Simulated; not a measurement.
### Question
Ge$_{2}$Mo (MoSi2 or CaC2 type, I4/mmm) is relaxed with PBE in a plane-wave PAW code. What lattice parameters of the conventional cell result?

### Answer
a = 3.337 Å, c = 8.285 Å.

### Question
Give the free coordinates with the occupied sites.

### Answer
In one choice of origin and axes:

```csv
atom,site,symmetry,x,y,z
Ge,4e,4mm,0.0000,0.0000,0.3383
Mo,2a,4/mmm,0.0000,0.0000,0.0000
```

### Question
Is it a metal or does it have a gap at this level?

### Answer
No gap at this level.

The workflow started from a Materials Project entry (that database holds measured and hypothetical structures alike); the Crystallography Open Database copy checked does not list it. COD files the formula under space group No. 62, so this cell is another polymorph or a model. Its standing as an ambient phase is unchecked. The cell was relaxed with PBE under the symmetry of its start; its stability against distortions is not shown here. The run is not spin-polarised. Spin–orbit coupling is left out wherever it is not named.

Potentials: the later of the program's two PAW sets.
